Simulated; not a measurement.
The computed numbers are results of PBE+U (U_eff = 6 eV on X's open shell), scalar-relativistic (collinear spin) in a plane-wave PAW code at 420 eV, Γ-centred 6×6×6 mesh, 0.05 eV Gaussian smearing. The datasets are the program's generated set soft_2.

The calculation on XSb, where X is one element, gave:

| Quantity | Value |
| --- | --- |
| Space group | P6_3/mmc (No. 194) |
| Conventional cell | a = 5.697 Å, b = 5.697 Å, c = 6.455 Å, α = 90.00°, β = 90.00°, γ = 120.00° |
| Volume | 45.36 Å³/atom |
| Band gap | zero (metallic) |
| Density of states at the Fermi level | 1.4 states/(eV·atom) |
| Magnetic state | ferromagnetic (the only order tried) |
| Site spin moments | X 6.91 μB |
| Spin moment of the cell | 14.23 μB |
| Bader charges | X 1.23; Sb -1.23 e |
| f electrons (orthogonalised atomic orbitals) | X 6.97 |
| Bulk modulus (Birch–Murnaghan) | 23 GPa |
| Pressure derivative B0′ | 4.3 |

Sites: X on 2c, Sb on 2d.

**Question.** Which element is X?
A. Eu
B. Pm
C. Tb
D. Gd

**Answer.** A. X is Eu, so the compound is EuSb.

This is a trial structure: such lanthanide and actinide compounds mostly take the rock-salt structure.

No spin–orbit coupling, a notable omission for heavy elements. The run wasn't fully tested for a lower electronic state. Site moments are of spin, integrated over atomic spheres.

Cost: 6 of the runs behind this (inputs of 4 atoms) took 47 to 83 s of wall time each (median 74 s), on 2 threads of Arm Neoverse V2. Launch command: `dft run input.yaml --threads 2 --pin off --max-ram 2662MiB --backend cpu --events-out ev --progress --plain --runs-dir out`. The hosts were shared, so the times are rough. The program was a development build.
